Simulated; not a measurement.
An unnamed-code run. Input:

Unnamed-code input:
```yaml
crystal:
  lattice:
    - [0.0, 2.274114695, 2.274114695]
    - [2.274114695, 0.0, 2.274114695]
    - [2.274114695, 2.274114695, 0.0]
  atoms:
    - { symbol: B, position: [0.0, 0.0, 0.0] }
    - { symbol: P, position: [0.25, 0.25, 0.25] }
kpoints:
  mp_grid: { grid: [10, 10, 10] }
basis: { xc_grid: 2 }
hamiltonian:
  xc: pbe
  pseudopotentials: { kind: paw }
scf:
  occupations: { method: gaussian, width: 0.01 }
relax:
  f_tol: 0.01
  max_steps: 60
  cell: { stress_tol: 0.03 }
output: { eigenvalues: true }
```

Output (shortened):

```
Relaxation: its limit of steps is 60 (relax.max_steps)
Pseudopotentials: kind: paw
Pseudopotential: B, paw, valence charge 3
Pseudopotential: P, paw, valence charge 5
Functional definition: PBE
Crystal: 2 atoms, lattice volume = 23.522 Å³
Basis set: ecut = 420 eV, 459 PW (Γ), exchange–correlation on 48×48×48 points (8 copies of the dense FFT grid, shifted against one another)
Bands: 8, of which v1, the nominal top of the filled ones, is band 4 counted from 1 (3 counted from 0)
Symmetry: 24 space group operations
Space group: F-43m (ITA 216), of the structure as read, at distance tolerance 2.9e-5 Å
k-points: 47 of 1000 (time reversal used)
Initial wavefunctions: pseudopotential atomic-orbital guess
Eigensolver: davidson
Functional: x = pbe(κ = 0.804, μ = 0.2195149727645171), c = pbe(β = 0.06672455060314922)
SCF iter   1: F=—  HF=-912.446930 eV  |F-HF|=—  |Δ(HF+E_count)|=         —  Δρ=1.58e-3  dr2=5.35e-4  ethr=1.77e-3  ⟨swp⟩=6.2  Hψ=3533  notcnv=0
all-band conjugate gradients solve this SCF's bands
preconditioner: auto → none
SCF iter   2: F=—  HF=-912.447027 eV  |F-HF|=—  |Δ(HF+E_count)|=   9.70e-5  Δρ=8.91e-4  dr2=1.87e-4  ethr=6.68e-6  ⟨swp⟩=2.3  Hψ=1150  notcnv=0
SCF iter   3: F=—  HF=-912.446989 eV  |F-HF|=—  |Δ(HF+E_count)|=   3.82e-5  Δρ=4.13e-4  dr2=1.96e-5  ethr=2.34e-6  ⟨swp⟩=2.2  Hψ=542  notcnv=0
SCF iter   4: F=—  HF=-912.447009 eV  |F-HF|=—  |Δ(HF+E_count)|=   2.05e-5  Δρ=1.42e-4  dr2=6.00e-6  ethr=2.45e-7  ⟨swp⟩=2.0  Hψ=589  notcnv=0
SCF iter   5: F=—  HF=-912.447008 eV  |F-HF|=—  |Δ(HF+E_count)|=   1.52e-6  Δρ=4.37e-5  dr2=5.74e-7  ethr=7.50e-8  ⟨swp⟩=2.0  Hψ=517  notcnv=0
SCF iter   6: F=-912.447008 eV  HF=-912.447008 eV  |F-HF|=3.59e-8  |Δ(HF+E_count)|=   1.49e-7  Δρ=1.28e-5  dr2=4.95e-8  ethr=1.25e-9  ⟨swp⟩=3.9  Hψ=2069  notcnv=0
SCF 1 converged in 6 iterations: F = -912.447008 eV  dr2 = 4.95e-8
relax step   1: F+E_penalty+E_count = -912.44700770 eV  Δ(F+E_penalty+E_count) = +0.000e0 eV  max|allowed force component| = 3.701e-16 eV/Å  Δτ_max = 0.0000 Å  P = +0.023 GPa  Ω = 23.522 Å³  (6 SCF iters, dr2 threshold 1.00e-7 eV, accepted)
Crystal: 2 atoms, lattice volume = 23.522 Å³
Initial density: handed on by an earlier stage of this run
Initial wavefunctions: pseudopotential atomic-orbital guess (no wavefunctions were taken with the density)
iter 1 solved again at ethr=1.45e-6 eV; its pass at ethr=3.10e-3 eV (dr2=1.16e-4 eV) is discarded
SCF iter   1: F=—  HF=-912.447008 eV  |F-HF|=—  |Δ(HF+E_count)|=         —  Δρ=1.33e-5  dr2=5.45e-8  ethr=1.45e-6  ⟨swp⟩=2.5  Hψ=4618  notcnv=0
preconditioner: auto → none
SCF iter   2: F=—  HF=-912.447008 eV  |F-HF|=—  |Δ(HF+E_count)|=   9.10e-8  Δρ=3.40e-6  dr2=2.32e-9  ethr=6.82e-10  ⟨swp⟩=2.7  Hψ=628  notcnv=0
SCF iter   3: F=—  HF=-912.447008 eV  |F-HF|=—  |Δ(HF+E_count)|=  5.80e-10  Δρ=1.36e-6  dr2=1.76e-10  ethr=2.90e-11  ⟨swp⟩=2.5  Hψ=564  notcnv=0
SCF iter   4: F=-912.447008 eV  HF=-912.447008 eV  |F-HF|=3.41e-12  |Δ(HF+E_count)|=  2.54e-11  Δρ=1.46e-7  dr2=5.58e-12  ethr=1.00e-12  ⟨swp⟩=4.7  Hψ=2080  notcnv=0
SCF 2 converged in 4 iterations: F = -912.447008 eV  dr2 = 5.58e-12
relax step   2: F+E_penalty+E_count = -912.44700772 eV  Δ(F+E_penalty+E_count) = -2.030e-8 eV  max|allowed force component| = 4.163e-16 eV/Å  Δτ_max = 0.0000 Å  P = +0.021 GPa  Ω = 23.522 Å³  stress off target by 2.14e-2 GPa  SCF on the basis re-selected at this cell (its energy is not comparable with the rows above)  (4 SCF iters)
basis re-selected at this cell: Δ(F+E_penalty+E_count) = -2.030e-8 eV, ΔP = -0.001 GPa vs the last step
the relaxation is at rest under the 24 symmetry operations that the run kept from its start: a minimum is not shown …
SCF converged after 4 iterations
Stability not checked (too_few_readings)
Free energy (F): -912.447008 eV
Harris-Foulkes:  -912.447008 eV  (|F-HF|=3.41e-12)
Internal energy: -912.447008 eV  (E = F + TS)
E sigma→0 (E₀):  -912.447008 eV
Fermi energy:    9.798498 eV
--- Per-component energies (eV) ---
  E_band       = 21.654915
  E_kinetic    = 121.361042
  E_local      = -68.387343  (includes V_loc(G=0)·N_el)
  E_nonlocal   = 44.982836
  E_hartree    = 17.137655
  E_xc         = -94.745970
  E_vxc        = -100.384091  (∫ρ·V_xc dr)
  E_paw        = -647.945806  (= ΣΔE_a)
  E_vpaw       = -10.192829  (= ΣTr[D̂ρ^β])
  E_aug_tail   = 0.000000  (compensation charges beyond the density's cutoff)
  E_ewald      = -284.849421
  E_smearing   =  0.000000  (= −TS)
  E_closure    = 0.000000  (closes the sum)
  Σ components = -912.447008   (vs F -912.447008, Δ=0.00e0)
  [band-id]    e_kinetic+e_local+e_nonlocal+2·e_hartree+e_vxc+e_vpaw+e_augmentation_tail = 21.654925   (vs E_band 21.654915, Δ=9.44e-6)
--- Forces (eV/Å), atoms counted from 1 ---
  atom   1  B      0.00000000     0.00000000     0.00000000
  atom   2  P      0.00000000     0.00000000     0.00000000
  max |Σ_I F_I| component: 4.26e-16 eV/Å
--- Stress (GPa, compression-positive) ---
        0.021437       0.000000       0.000000
        0.000000       0.021437       0.000000
        0.000000       0.000000       0.021437
  P = ⅓ Tr σ = 0.0214 GPa (0.214 kbar)
  The stress holds the Pulay correction. Without it, at fixed plane waves, as pw.x and ABINIT print it: P = -0.1082 GPa
  The stress includes an estimate of the error left by incomplete SCF convergence (largest component  0.0000 GPa; it does not cover the PAW one-centre terms).
--- Band table (eV; the first three rows and the last of 47) ---
  k-point 0: bands = ["-6.2244", "9.1723", "9.1723", "9.1723", "12.5664", "12.5664", "12.5664", "16.4413"]
  k-point 1: bands = ["-6.0453", "7.8771", "8.8799", "8.8799", "12.9706", "12.9706", "12.9927", "16.9697"]
  k-point 2: bands = ["-5.5151", "5.5465", "8.3243", "8.3243", "13.1754", "13.6848", "13.6848", "18.1618"]
  k-point 46: bands = ["-1.1662", "1.0765", "3.6832", "3.8533", "13.7744", "14.5636", "17.3593", "17.8025"]
  band table: 8 of 8 bands, residual norms ≤ 1.0e-3 eV
--- Relaxed structure (1 steps of the walk, 1 accepted, 1 SCFs on fresh bases) ---
  F+E_penalty+E_count = -912.44700772 eV   max|allowed force component| = 4.163e-16 eV/Å   (the final SCF, on the basis selected at the relaxed cell)
to start a new deck from the relaxed geometry:
  cell:  # Å, volume = 23.5216 Å³
    - [0.0, 2.274114695, 2.274114695]
    - [2.274114695, 0.0, 2.274114695]
    - [2.274114695, 2.274114695, 0.0]
  atoms:
    - { symbol: B, position: [0.0, 0.0, 0.0] }
    - { symbol: P, position: [0.24999999999999997, 0.24999999999999997, 0.24999999999999997] }
```

Cost: very roughly 4 core-seconds on shared cores.

The PBE relaxation kept the symmetry of its start.

Potentials: the later of the program's two PAW sets.

The unnamed code is a plane-wave DFT program.
